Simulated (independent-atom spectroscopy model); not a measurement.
# Ion backscattering of NaAlGeO₄

Material: NaAlGeO₄, density 4.578 g/cm³ (from a DFT-relaxed cell). Simulated ion backscattering from a thin film (Rutherford cross sections with L'Ecuyer screening, mean atomic weights, no energy loss or resonances); ideal resolution, and atoms about as light as the ion give no peak.

Conditions: 2 MeV ⁴He ions, scattering angle 170°.

```csv
energy (keV),assignment,relative intensity,kinematic factor,cross section (b/sr)
725,O,22.2,0.3625,0.0741
995,Na,11.2,0.4974,0.150
1105,Al,15.9,0.5525,0.212
1607,Ge,100.0,0.8033,1.33
```

**Question.** How do the shares of the listed intensity compare with the atomic fractions?

**Answer.** Ge: 66.9 % of the intensity, 14.3 % of the atoms; O: 14.9 % of the intensity, 57.1 % of the atoms; Al: 10.7 % of the intensity, 14.3 % of the atoms; Na: 7.5 % of the intensity, 14.3 % of the atoms. The Rutherford cross section grows roughly as Z².
